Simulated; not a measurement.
Relaxed TiPbO₃ (cubic perovskite):

```
TiPbO3
1.0
    3.93551     0.00000     0.00000
    0.00000     3.93551     0.00000
    0.00000     0.00000     3.93551
Pb Ti O
1 1 3
Direct
  0.00000   0.00000   0.00000
  0.50000   0.50000   0.50000
  0.00000   0.50000   0.50000
  0.50000   0.50000   0.00000
  0.50000   0.00000   0.50000
```

Scan: atom 5 (O, nearest neighbour Ti at 1.968 Å; its periodic images, 3.9 Å or more away, move with it) is displaced along Cartesian x, direction (1.000, 0.000, 0.000) in Cartesian axes, by s. The other atoms stay.

Calculation: r2SCAN (plane waves to 500 eV, PAW, scalar-relativistic). k mesh 7×7×7 (Γ-centred), Fermi-Dirac smearing 0.05 eV. Stress and pressure are positive under compression. F∥ is the force on the atom along that direction. Spin-orbit coupling is left out, though Pb is heavy. The PAW data are the program's earlier set. This is a high-temperature form of TiPbO3. TiPbO3 is run without spin polarisation. TiPbO3 was relaxed with its symmetry unable to fall.

```json
[
 {"s (Å)": "-0.590", "P (GPa)": "1.37", "F∥ (eV/Å)": "2.902"},
 {"s (Å)": "-0.472", "P (GPa)": "0.58", "F∥ (eV/Å)": "(withheld)"},
 {"s (Å)": "-0.354", "P (GPa)": "(withheld)", "F∥ (eV/Å)": "1.470"},
 {"s (Å)": "-0.236", "P (GPa)": "0.01", "F∥ (eV/Å)": "(withheld)"},
 {"s (Å)": "-0.118", "P (GPa)": "-0.01", "F∥ (eV/Å)": "0.428"},
 {"s (Å)": "0.000", "P (GPa)": "0.00", "F∥ (eV/Å)": "0.000"},
 {"s (Å)": "0.118", "P (GPa)": "-0.01", "F∥ (eV/Å)": "-0.428"},
 {"s (Å)": "0.236", "P (GPa)": "0.01", "F∥ (eV/Å)": "(withheld)"},
 {"s (Å)": "0.354", "P (GPa)": "(withheld)", "F∥ (eV/Å)": "-1.470"},
 {"s (Å)": "0.472", "P (GPa)": "0.58", "F∥ (eV/Å)": "(withheld)"},
 {"s (Å)": "0.590", "P (GPa)": "1.37", "F∥ (eV/Å)": "-2.902"}
]
```

### Question
Complete the blanks.

### Answer

- -0.472, F∥ (eV/Å): 2.128
- -0.354, P (GPa): 0.16
- -0.236, F∥ (eV/Å): 0.909
- 0.236, F∥ (eV/Å): -0.909
- 0.354, P (GPa): 0.16
- 0.472, F∥ (eV/Å): -2.128

(For displaced atoms, the force is minus the slope of the energy, and its curvature is a force constant, which sets phonon frequencies.)
